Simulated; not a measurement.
Polymorphs of CaSi2, each relaxed with DFT-PBE with PAW potentials:

A: P-3m1
a = 3.891 Å, b = 3.891 Å, c = 4.939 Å, α = 90.00°, β = 90.00°, γ = 120.00°

```
atom  site  symmetry       x       y       z
----  ----  --------  ------  ------  ------
Ca      1a      -3m.  0.0000  0.0000  0.0000
Si      2d       3m.  0.3333  0.6667  0.4133
```

B: R-3m
a = 3.8770 Å, b = 3.8770 Å, c = 30.3835 Å, α = 90.00°, β = 90.00°, γ = 120.00°

```tsv
atom	site	symmetry	x	y	z
Ca	6c	3m	0.0000	0.0000	0.0802
Si	6c	3m	0.0000	0.0000	0.3470
Si	6c	3m	0.0000	0.0000	0.1826
```

**Question.** Put the candidates in order of energy per atom at 0 K, lowest first, for PBE.

**Answer.** B (+0 meV/atom), A (+19 meV/atom)

Standing as an ambient phase not checked: A; B. All cells were relaxed under the symmetry of their starts (and spin orders); stability against distortions was not tested throughout.

Energies hold the estimated change up to a 700 eV cutoff; steps of a few meV lie near the error of the meshes.

Potentials: the later of the program's two PAW sets.
